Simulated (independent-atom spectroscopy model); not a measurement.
**X-ray reflectivity of Fe / Si**

Calculated: specular X-ray reflectivity by Parratt recursion with Névot-Croce roughness and Henke factors; no beam divergence or background; θ is the grazing angle of incidence, not 2θ. Photon energy 6930.3 eV; layers from the top.

```tsv
layer	density (g/cm³)	thickness (nm)	roughness of its top (nm)
Fe	6.7	1.67	0.56
Si	2.33	substrate	0.56
```

```tsv
θ (°)	log₁₀ R
0.1	-0.01
0.15	-0.01
0.2	-0.02
0.25	-0.07
0.3	-0.78
0.35	-1.12
0.4	-1.36
0.45	-1.54
0.5	-1.70
0.55	-1.83
0.6	-1.96
0.65	-2.07
0.7	-2.17
0.75	-2.27
0.8	-2.36
0.85	-2.45
0.9	-2.54
0.95	-2.63
1	-2.71
1.05	-2.80
1.1	-2.88
1.15	-2.96
1.2	-3.05
1.25	-3.13
1.3	-3.21
1.35	-3.30
1.4	-3.38
1.45	-3.47
1.5	-3.55
1.55	-3.64
1.6	-3.73
1.65	-3.82
1.7	-3.91
1.75	-4.01
1.8	-4.10
1.85	-4.20
1.9	-4.30
1.95	-4.40
2	-4.50
2.05	-4.61
2.1	-4.72
2.15	-4.83
2.2	-4.94
2.25	-5.06
2.3	-5.18
2.35	-5.30
2.4	-5.43
2.45	-5.56
2.5	-5.70
2.55	-5.84
2.6	-5.98
2.65	-6.13
2.7	-6.29
2.75	-6.45
2.8	-6.61
2.85	-6.77
2.9	-6.93
2.95	-7.09
3	-7.24
3.05	-7.36
```

The reflectivity stays below one half from 0.3° on. Away from its ends the grid shows no minima deeper than 0.02 in log₁₀ R, and log₁₀ R is -7.4 at 3.05°.
